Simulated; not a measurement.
Q: Name crystals whose computed values (plane-wave PAW r²SCAN) fall in these windows: gap (eV) 1.6 to 1.9; G_Hill (GPa) 43 to 56; B₀ by P(V) fit (GPa) 77 to 98.

A: 

```
crystal                gap (eV)  G_Hill (GPa)  B₀ by P(V) fit (GPa)
---------------------  --------  ------------  --------------------
MnS, nearly rock salt      1.70          47.6                  83.7
```
Others may fit too.

Spin orders computed, not proven ground states: MnS, nearly rock salt antiferromagnetic. The cell was relaxed under the symmetry of its start.

Potentials: the later of the program's two PAW sets.
